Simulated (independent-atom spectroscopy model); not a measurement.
Calculated: angle-resolved photoelectron peak ratio of a uniform film on a substrate, with effective attenuation lengths from TPP-2M inelastic mean free paths (nominal band gaps) corrected for elastic scattering by the single-scattering albedo, Dirac-Hartree-Slater cross sections, magic-angle geometry in the dipole approximation. Angles are from the surface normal. Film Sc (2.93 g/cm³) on GaAs (5.32 g/cm³), photon energy 1486.7 eV, peaks Sc 2p3/2 (film) and Ga 2p3/2 (substrate).

Attenuation lengths: 2.39 nm for the film peak in the film, 0.967 nm for the substrate peak in the film and 0.826 nm in the substrate.

Problem. The model is R = R∞·[1 − exp(−d/(L_f cos θ))]/exp(−d/(L_s cos θ)), with L_f and L_s the lengths of the film and substrate peaks in the film, and R∞ = 0.9932 the ratio of the two bulk signals. How thick is the film?

```
emission angle (°)  film/substrate ratio
                 0                  40.3
                10                  43.0
                20                  53.1
                30                  78.1
                40                   147
                45                   230
```

Solution. d = 3.8 nm. At normal emission 1 − exp(−d/L_f) = 0.796 and exp(−d/L_s) = 0.0196, which gives R ≈ 40.3.
